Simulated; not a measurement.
CaMg$_{2}$Bi$_{2}$ in space group P-3m1 (No. 164; Ca on 1a, Mg on 2d, Bi on 2d) is relaxed with PBEsol in a plane-wave PAW code. What lattice parameters of the conventional cell result?

a = 4.735 Å, c = 7.594 Å.

Give the free coordinates with the occupied sites.

In one choice of origin and axes:

```csv
atom,site,symmetry,x,y,z
Ca,1a,-3m.,0.0000,0.0000,0.0000
Mg,2d,3m.,0.6667,0.3333,0.3711
Bi,2d,3m.,0.3333,0.6667,0.2370
```

The first step of the workflow began from a Materials Project structure, measured or hypothetical; the Crystallography Open Database files this formula in space group No. 164, but the cells were not matched. Its standing as an ambient phase is unchecked. The cell was relaxed with PBEsol under the symmetry of its start; whether a distortion lowers the energy is not shown. Scalar-relativistic: spin–orbit coupling is off unless named, which matters more the heavier the elements.

Potentials: the later of the program's two PAW sets.
